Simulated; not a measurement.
Si:
```xyz
12
Lattice="1.9119 -5.3480 0.0000 1.9119 5.3480 0.0000 0.0000 0.0000 12.6518" Properties=species:S:1:pos:R:3 pbc="T T T"
Si     1.9119    -2.7491     5.6313
Si     1.9119     2.7491     7.0205
Si     1.9119     2.7491    11.9572
Si     1.9119    -2.7491     0.6946
Si     1.9119     0.7623     8.3148
Si     1.9119    -0.7623     4.3370
Si     1.9119    -0.7623     1.9889
Si     1.9119     0.7623    10.6629
Si     1.9119    -5.0398     5.1792
Si     1.9119     5.0398     7.4726
Si     1.9119     5.0398    11.5051
Si     1.9119    -5.0398     1.1467
```

Relaxed with PBEsol.

Question: Decompose the optical modes at the zone centre into irreducible representations, and say which are infrared and Raman allowed.

Answer: Point group mmm: Γ_opt = 6Ag + 3Au + 3B1g + 5B1u + 3B2g + 5B2u + 6B3g + 2B3u. Infrared: B1u, B2u, B3u. Raman: Ag, B1g, B2g, B3g.

Question: Assign frequencies (DFPT, DFT-PBEsol with PAW potentials).

Answer: B1u 55, Au 63, Au 82, B3u 84, B2g 110, B1g 117, Ag 152, B2u 156, B3g 160, B2u 164, B1u 183, B3g 244, B1u 290, Ag 365, B3g 387, Ag 397, B2u 408, B1u 416, B3g 422, B2u 427, Ag 440, B2g 443, B1g 444, B3g 455, B3u 470, Ag 471, Au 476, B1g 480, B2g 492, B1u 497, B3g 505, Ag 524, B2u 529 cm⁻¹.

Subscripts of B labels follow the axes of the standard setting.

Space group Cmcm. The workflow started from a Materials Project entry (that database holds measured and hypothetical structures alike); the Crystallography Open Database copy checked does not list it. It is not the phase usual at ambient conditions (space group No. 227). Symmetry was held in the PBEsol relaxation; phonons on a q-mesh show no instability.

Potentials: the earlier of the program's two PAW sets. The files were generated under PBE; for other functionals the program regenerates the frozen cores, and for LDA and PBEsol the local potential too.
